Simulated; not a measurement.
A memory or back-end transistor wants light electrons for drive current and a wide gap for a vanishing off-current.

SnO2 serves as the reference. Temperature 400 K, k_BT = 0.03447 eV; N_c and N_v are scaled from 300 K as T^1.5.

Methods, by column: gap: HSE06, on its own or a semilocal cell; electron mass: PBEsol, conductivity mass at 300 K from full bands, harmonic mean over directions; N_c, N_v: PBEsol, full bands at 300 K. Cells of the HSE06 gaps: its own cell for K2S, Li2Se; the measured cell for K2Se (anti-fluorite); the r²SCAN cell for SnO2; the PBEsol cell for KLuS2 (R-3m, hR4). Band-transport values of all rows: cell and atoms relaxed with PBEsol.

Runs started from generated or typed cells of the structure named: SnO2 (for some of its values). Whether these are the forms stable at ambient conditions was not checked: K2Se (anti-fluorite); KLuS2 (R-3m, hR4). Spin–orbit coupling is left out unless named; in separate runs it moves the gap by Li2Se −0.12 eV (r²SCAN), KLuS2 (R-3m, hR4) −0.06 eV (PBEsol); it moves the gap of SnO2 by under 0.05 eV; no shift is given for K2Se (anti-fluorite).

The figures follow from the printed values by these rules: v = √(2k_BT/πm) = 3.346×10⁷ cm/s × √(k_BT/m), k_BT in eV and m in mₑ; log₁₀ n_i = ½ log₁₀(N_c N_v) + 1.5 log₁₀(T/300) − E_g/(2k_BT ln 10); relative velocity = v/v_ref.

| crystal | E_g (eV) | electron mass (mₑ) | N_c (cm⁻³) | N_v (cm⁻³) | injection velocity (10⁷ cm/s) | log₁₀ n_i (cm⁻³) | velocity (relative) |
|---|---|---|---|---|---|---|---|
| K2S (anti-fluorite) | 3.29 | 0.36 | 5.7e18 | 4.1e21 | 1.035 | −0.4 | 0.73 |
| K2Se (anti-fluorite) | 3.01 | 0.33 | 4.6e18 | 5.9e21 | 1.081 | 1.4 | 0.76 |
| Li2Se (anti-fluorite) | 3.81 | 0.38 | 1.8e19 | 1.4e20 | 1.008 | −4.1 | 1.03 |
| SnO2 (rutile), reference | 2.84 | 0.19 | 1.9e18 | 4.7e19 | 1.425 | 1.3 | 1.00 |
| KLuS2 (R-3m, hR4) | 3.23 | 0.51 | 4.0e19 | 4.6e19 | 0.870 | −0.5 | 0.61 |

Question: One entry in the column «velocity (relative)» was worked out wrongly. Which, and what should it be?

Answer: The row of Li2Se shows 1.03. From its own inputs, relative velocity: 1.008/1.425 = 0.71. The other rows agree with the rules.

With the correction: Ranking by relative velocity, highest first: SnO2 (1.00 ± 0.13), K2Se (anti-fluorite) (0.76 ± 0.095) ≈ K2S (0.73 ± 0.091) ≈ Li2Se (0.71 ± 0.088) ≈ KLuS2 (R-3m, hR4) (0.61 ± 0.076). The ± follows from allowances picked for this note (electron mass 25 %), carried to first order and added in quadrature, each row's own inputs moving alone; ≈ joins neighbours closer than their two ± added in quadrature. On this figure 0 of 4 candidates do clearly better than the reference.

Where spin–orbit coupling would split a band off the valence top, as in tetrahedral arsenides, selenides and heavier, N_v without it runs high. Real off-currents are set by defects, contacts and tunnelling long before the intrinsic limit. HSE06 gaps come from coarse meshes and special points. Where several phases of a formula are at hand, those over 0.1 eV/atom above the lowest were not drawn (by r²SCAN where it compared them, else by the largest value; a layered or molecular lowest phase counts only with a dispersion term); other phases could lie lower still. Crystals of Pb, Bi, Tl or Hg, those whose gap spin–orbit coupling moves by over 0.3 eV, and those of Te, I or Sb with no such test at hand were not drawn. Rows were sampled with a lean to familiar crystals, related or not, whatever their agreement with measurement; tables with many equal figures were not kept. Limits of the draw: gap of 0.5 to 6.5 eV, mass under 1.5 mₑ; for masses, a gap over 0.5 eV at their level and directions within a factor of 2; no unfamiliar magnets, and cubic perovskites only if shown or known to be stable. As a rule kept out of such tables: 4f compounds, open-shell compounds run without a Hubbard term, cells found unstable in the tests at hand, cells close to a higher symmetry, and runs set to a pressure or over 12 % in volume from the crystal's fullest run.
